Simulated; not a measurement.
VN (rock salt)

```
CELL_PARAMETERS angstrom
      0.00000     2.05840     2.05840
      2.05840     0.00000     2.05840
      2.05840     2.05840     0.00000
ATOMIC_POSITIONS crystal
  N  0.00000 0.00000 0.00000
  V  0.50000 0.50000 0.50000
```

In this cell atom 2 (V, nearest neighbour N at 2.058 Å; its periodic images, 2.9 Å or more away, move with it) is moved by s along Cartesian [111], unit vector (0.577, 0.577, 0.577); all other atoms and the cell stay fixed.

Computed with PBE (plane waves to 420 eV, PAW, scalar-relativistic). k mesh 16×16×16 (Γ-centred), Fermi-Dirac smearing 0.05 eV. The energy includes the smearing's −TS. Compression counts positive. With partly filled bands, energies and forces of such displacements shift with the k mesh and the smearing. F∥ is the force on the atom along that direction. VN is run without spin polarisation. VN was relaxed with its symmetry unable to fall. The zero of ΔE is the undisplaced structure.

| s (Å) | ΔE (eV/cell) | P (GPa) | F∥ (eV/Å) |
|---|---|---|---|
| -0.410 | 0.593 | 25.8 | 3.184 |
| -0.328 | 0.365 | 17.0 | 2.346 |
| -0.246 | 0.198 | 9.8 | 1.771 |
| -0.164 | 0.079 | 4.4 | 1.100 |
| -0.082 | 0.017 | 1.1 | 0.445 |
| 0.000 | 0.000 | 0.0 | 0.000 |
| 0.082 | 0.017 | 1.1 | -0.445 |
| 0.164 | 0.079 | 4.4 | -1.100 |
| 0.246 | 0.198 | 9.8 | -1.771 |
| 0.328 | 0.365 | 17.0 | -2.346 |
| 0.410 | 0.593 | 25.8 | -3.184 |

Summary:

| Item | Value |
|---|---|
| Energy at s = 0.410 Å | 593 meV/cell |
| Force along the line at s = -0.410 Å | 3.18 eV/Å |
| Symmetry of the curve | even: the same for both signs |
| Shape of the curve | a single well with its minimum at or next to zero displacement |
| Force constant k = d²E/ds² at s = 0 (finite differences) | 5.00 eV/Å² |
| Harmonic estimate at the end of the scan | ½ks² = 420 meV/cell against the computed 593 meV/cell, so the well is stiffer than harmonic there |
| Zone-centre optical wavenumber from k | 352 cm⁻¹ |

(For displaced atoms, the force is minus the slope of the energy, and its curvature is a force constant, which sets phonon frequencies.)
